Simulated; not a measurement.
**Two-dimensional TiGe₂N₄, first-principles data**

TiGe2N4:
```
CELL_PARAMETERS angstrom
      3.04083     0.00000     0.00000
     -1.52041     2.63343     0.00000
      0.00000     0.00000    40.00000
ATOMIC_POSITIONS crystal
  N  0.33333 0.66667 0.41204
  Ge 0.66667 0.33333 0.42669
  N  0.66667 0.33333 0.47302
  Ti 0.00000 0.00000 0.50000
  N  0.33333 0.66667 0.52698
  Ge 0.33333 0.66667 0.57331
  N  0.66667 0.33333 0.58796
```
The layer is periodic in x and y and isolated along z.

Method: DFT-r²SCAN+D4 with PAW potentials. Lattice and atoms are relaxed at this level; other levels are named.

### Structure

```json
{
  "In-plane lattice": "a = 3.041 Å",
  "distance_between_the_outermost_nuclei": "7.04 Å"
}
```

### Electronic structure

```json
{
 "band_gap": "1.12 eV (indirect)",
 "valence_band_maximum": "at Γ",
 "conduction_band_minimum": "at M",
 "Ionisation potential (Kohn–Sham)": "6.38 eV",
 "Electron affinity (Kohn–Sham)": "5.25 eV",
 "Electron effective mass, in the valley at M": "0.35 along x, 2.1 along y (mₑ)",
 "Hole effective mass, in the valley at Γ": "band 1: 0.61 mₑ; band 2: 0.25 mₑ",
 "Electron effective mass with spin–orbit coupling, in the valley at M": "0.35 along x, 2.1 along y (mₑ)",
 "Hole effective mass with spin–orbit coupling, in the valley at Γ": "0.36 mₑ",
 "Gap with spin–orbit coupling": "1.11 eV",
 "HSE06 gap on the r²SCAN+D4 cell": "1.86 eV",
 "HSE06 ionisation potential": "6.88 eV"
}
```

### Charges

```json
{
  "bader_charges": "N -1.62 to -1.56, Ge +2.11, Ti +2.14 e"
}
```

Space group P-3m1 (MA2Z4 (octahedral core, outer Z over the far inner Z)-type). The layer was typed in or built on a layer type; whether it exists free-standing was not checked. Symmetry was held in the r²SCAN+D4 relaxation; its stability against distortions is not shown here. The run is not spin-polarised. Spin–orbit coupling is left out wherever it is not named.

Potentials: the later of the program's two PAW sets.
